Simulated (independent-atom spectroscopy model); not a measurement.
Model calculation of the specular X-ray reflectivity by Parratt recursion with Névot-Croce roughness and Henke factors; no beam divergence or background; θ is the grazing angle of incidence, not 2θ. Photon energy 17479.3 eV (λ = 0.7093 Å).

Q: A film of MgF₂ lies on MgO (density 3.58 g/cm³, roughness 0.5 nm). What thickness, density and surface roughness give this curve?

(θ (°), log₁₀ R): (0.100, 0.00), (0.150, -1.56), (0.200, -2.14), (0.250, -2.39), (0.300, -2.81), (0.350, -3.39), (0.400, -3.81), (0.450, -3.85), (0.500, -3.99), (0.550, -4.34), (0.600, -4.89), (0.650, -5.17), (0.700, -5.10), (0.750, -5.23), (0.800, -5.64), (0.850, -6.32), (0.900, -6.47), (0.950, -6.30), (1.000, -6.46), (1.050, -6.95), (1.100, -8.01), (1.150, -7.80), (1.200, -7.54), (1.250, -7.73), (1.300, -8.32)

A: The curve was made with thickness 8.27 nm, density 3.11 g/cm³ and roughness 0.67 nm. In a fit the fringe spacing fixes the thickness, the fringe contrast the density (the film is lighter than the substrate, whose critical angle can dominate), and the decay at high angle the roughness. Three successive clear minima on this grid, from 0.65° to 1.1°, give λ/(2Δsin θ) ≈ 9.0 nm without a refraction correction.
